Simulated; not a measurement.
GeS2 in space group I-42d (No. 122; Ge on 4a, S on 8d) under volume change, the unnamed program at the PBE level (PAW), shape and atoms relaxed at each volume.

```
V (Å³/atom)  E − E(relaxed) (meV/atom)  P (GPa)  gap on the k-mesh (eV)
-----------  -------------------------  -------  ----------------------
23.242                            13.1     1.98                    2.34
24.008                             5.5     1.22                    2.43
24.774                             1.3     0.57                    2.49
25.540                             0.0     0.00                    2.53
26.307                             1.2    -0.49                    2.51
27.073                             4.6    -0.91                    2.49
27.839                             9.8    -1.28                    2.46
```

Problem. What does a third-order Birch–Murnaghan fit give for V₀, B₀ and B′?

Solution. V₀ = 25.54 Å³/atom, B₀ = 17.5 GPa, B′ = 3.8.

The first step of the workflow began from a Materials Project structure, measured or hypothetical; the Crystallography Open Database files this formula in space group No. 122, but the cells were not matched. Its standing as an ambient phase is unchecked. The PBE relaxation kept the symmetry of its start; whether a distortion lowers the energy is not shown. Scalar-relativistic: spin–orbit coupling is off unless named, which matters more the heavier the elements.

Potentials: the later of the program's two PAW sets.
